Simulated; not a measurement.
# AlFe and its competing phases

Method: DFT PBE, scalar-relativistic, plane waves, PAW. All cells share a 420 eV cutoff and Γ-centred k meshes spaced at most about 0.3 Å⁻¹ (about 0.25 or finer for metals, 2π included). Spin is collinear.

The zero of energy is the elements' standard structures at the same level; no fitted shifts are applied.

Temperature and zero-point effects are left out. The magnetic state reached may not be the lowest.

The competitors are the elements and 7 reference phases of this chemical system (from databases or known types: Al13Fe4, Al3Fe, Al6Fe, AlFe, AlFe2, AlFe3, AlFe4), relaxed at the same level; other known phases may be missing.

The candidate was reached from: random cell.

```
CELL_PARAMETERS angstrom
1.29775 -4.06641 0.00000
1.29775 4.06641 0.00000
0.00000 0.00000 5.11944
ATOMIC_POSITIONS crystal
Al 0.50000 0.50000 0.75000
Al 0.50000 0.50000 0.25000
Fe 0.00000 0.50000 0.50000
Fe 0.50000 0.00000 0.00000
```

Question: Where does it stand against these competitors?

Answer: Not the lowest form: another structure of the same formula lies lower. Its formation energy is 0.033 eV/atom. The lowest competing phase at this composition is this:

| phase | space group | source | share of atoms | ΔE_f (eV/atom) |
| --- | --- | --- | --- | --- |
| AlFe | Pm-3m (No. 221) | Materials Project | 1.0000 | -0.316 |

The candidate lies 0.35 eV/atom above this phase. The candidate matches no cell in the subsets of the Crystallography Open Database and the Materials Project at hand. The margin is far too high for a likely synthesis. It carries parallel moments up to 2.1 μB.
